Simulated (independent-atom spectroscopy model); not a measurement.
# X-ray reflectivity of SnO₂ / Si

Simulated: specular X-ray reflectivity by Parratt recursion with Névot-Croce roughness and Henke factors; no beam divergence or background; θ is the grazing angle of incidence, not 2θ. Photon energy 6930.3 eV; layers from the top.

```csv
layer,density (g/cm³),thickness (nm),roughness of its top (nm)
SnO₂,6.82,2.53,0.51
Si,2.33,substrate,0.69
```

```tsv
θ (°)	log₁₀ R
0.1	-0.03
0.15	-0.04
0.2	-0.07
0.25	-0.13
0.3	-0.65
0.35	-0.91
0.4	-1.09
0.45	-1.25
0.5	-1.38
0.55	-1.50
0.6	-1.62
0.65	-1.73
0.7	-1.84
0.75	-1.94
0.8	-2.05
0.85	-2.15
0.9	-2.25
0.95	-2.36
1	-2.46
1.05	-2.57
1.1	-2.68
1.15	-2.79
1.2	-2.90
1.25	-3.01
1.3	-3.13
1.35	-3.25
1.4	-3.37
1.45	-3.50
1.5	-3.62
1.55	-3.76
1.6	-3.89
1.65	-4.03
1.7	-4.17
1.75	-4.31
1.8	-4.44
1.85	-4.57
1.9	-4.70
1.95	-4.81
2	-4.91
2.05	-4.99
2.1	-5.06
2.15	-5.11
2.2	-5.16
2.25	-5.20
2.3	-5.24
2.35	-5.27
2.4	-5.31
2.45	-5.35
2.5	-5.40
2.55	-5.44
2.6	-5.50
2.65	-5.55
2.7	-5.61
2.75	-5.67
2.8	-5.74
2.85	-5.81
2.9	-5.88
2.95	-5.96
3	-6.04
3.05	-6.12
```

The reflectivity stays below one half from 0.3° on. Away from its ends the grid shows no minima deeper than 0.02 in log₁₀ R, and log₁₀ R is -6.1 at 3.05°.
